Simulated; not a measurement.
**Ti$_{2}$CF$_{2}$ as a free-standing sheet: computed properties**

Ti2CF2:
```xyz
5
Lattice="2.9761 0.0000 0.0000 -1.4881 2.5774 0.0000 0.0000 0.0000 36.0000" Properties=species:S:1:pos:R:3 pbc="T T F"
F      0.0000     0.0000    15.4671
Ti     1.4881     0.8591    16.7956
C      0.0000     0.0000    18.0000
Ti     0.0000     1.7183    19.2044
F      0.0000     0.0000    20.5329
```
Free-standing layer in the xy plane with vacuum along z and no interaction between images.

Method: PBE (plane waves, PAW). Lattice and atoms are relaxed at this level; other levels are named.

### Structure

| Property | Result |
|---|---|
| In-plane lattice | a = 2.976 Å |
| Distance between the outermost nuclei | 5.07 Å |

### Electronic structure

| Quantity | Result |
|---|---|
| Electronic character | metallic |
| Work function | 5.23 eV |

### Phonons

| Item | Result |
|---|---|
| Highest zone-centre frequency | 20.13 THz |
| Dynamical stability at Γ | no clearly imaginary mode |

Space group P-3m1 (M2XT2 MXene (hcp sites)-type). The layer was typed in or built on a layer type; whether it exists free-standing was not checked. The cell was relaxed with PBE under the symmetry of its start. No spin polarisation was allowed. Without spin polarisation and U, an open-shell compound can come out a false metal. As this level gives no gap, phonon frequencies hold no LO–TO term and depend on the k-mesh and smearing (Fermi–Dirac, 0.1 eV here).

Potentials: the later of the program's two PAW sets.
